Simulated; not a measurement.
The start is a generated trial cell of NiSb in the CoSn structure type. Cell shape, volume and atoms are optimised at zero target pressure with PBE (plane waves to 420 eV, PAW, scalar-relativistic). The first steps use a coarse 7×7×8 k-mesh.

Starting cell:
```yaml
crystal:
  lattice:
    - [5.26449, 0.00000, 0.00000]
    - [-2.63224, 4.55918, 0.00000]
    - [0.00000, 0.00000, 4.24799]
  atoms:
    - { symbol: Ni, position: [0.50000, 0.00000, 0.00000] }
    - { symbol: Ni, position: [0.50000, 0.50000, 0.00000] }
    - { symbol: Ni, position: [0.00000, 0.50000, 0.00000] }
    - { symbol: Sb, position: [0.00000, 0.00000, 0.00000] }
    - { symbol: Sb, position: [0.33333, 0.66667, 0.50000] }
    - { symbol: Sb, position: [0.66667, 0.33333, 0.50000] }
```
Spin-polarised start, with parallel moments on Ni.

Q: What pressure does the first self-consistent step give?

A: +7.6 GPa (positive: the cell is compressed).

Q: How much energy is released per atom?

A: 0.03 eV/atom.

Q: How does the volume change?

A: +6.5 %, from 16.99 to 18.10 Å³/atom.

Q: How do the shortest distances between atoms change?

A: The closest pairs of elements (up to four, under 3.6 Å), start → end: Ni–Sb 2.61 → 2.62 Å; Ni–Ni 2.63 → 2.74 Å; Sb–Sb 3.04 → 3.17 Å.

Q: What band gap does the relaxed structure have at this level?

A: Zero (metallic).

The space group stays P6/mmm (No. 191) (the run could not lower it); the end is AFLOW prototype AB_hP6_191_f_ad (B35, as in CoSn), with 6 atoms in the primitive cell. Final values are on a 10×10×11 k-mesh of the relaxed cell. No spin polarisation in the result: the starting moments vanished. The relaxed primitive cell holds an odd number of electrons. A magnetic state may lie lower.

The run could not lose the symmetry of its start: the end is stationary, and may be a saddle point rather than a minimum.

All atoms sit on sites fixed by symmetry, so only the cell could relax.

The relaxed structure here is a generated cell of NiSb: the first start was made by placing the elements on the sites of a structure type, and the end was not matched to a known phase here, so it may be hypothetical.
